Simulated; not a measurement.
The cell whose phonons are given is a generated cell of Ta2C: the first start was made by placing the elements on the sites of a structure type, and the end was not matched to a known phase here, so it may be hypothetical. Known forms of Ta2C include space group No. 164.

Phonons of a relaxed structure of Ta₂C by density-functional perturbation theory (low response-accuracy setting, no LO–TO term) at Γ and zone-boundary points with q components 0 or ½ of the primitive reciprocal vectors. These are PBEsol (plane waves to 420 eV, PAW, scalar-relativistic) values and carry that method's errors. Γ-centred k-mesh 24×24×24, Fermi–Dirac smearing 0.05 eV. The values are rounded to 5 cm⁻¹; in metals and narrow-gap cells they move by 10 % and more with mesh and smearing.

```
CELL_PARAMETERS angstrom
     -1.40360     1.40360     5.01726
      1.40360    -1.40360     5.01726
      1.40360     1.40360    -5.01726
ATOMIC_POSITIONS crystal
  C  0.00000 0.00000 0.00000
  Ta 0.63077 0.63077 0.00000
  Ta 0.36923 0.36923 0.00000
```

Space group I4/mmm (No. 139).

### Question
Is this structure dynamically stable at those wavevectors?

### Answer
No instability shows at these points (nothing beyond 15i cm⁻¹, the threshold used here). Other wavevectors were not sampled, so this does not prove stability.

### Question
Give the phonon wavenumbers.

### Answer
```tsv
q	wavenumbers (cm⁻¹; i marks imaginary)
Γ	0 (×3), 70 (×2), 250, 380, 445 (×2)
N (½, 0, 0)	35, 45, 100, 195, 215, 220, 325, 440, 575
X (½, ½, 0)	75, 190, 205 (×2), 210, 215, 220, 555, 560
M (½, ½, ½)	40 (×2), 50 (×2), 140, 205, 385, 445 (×2)
```

No spin polarisation in the result.
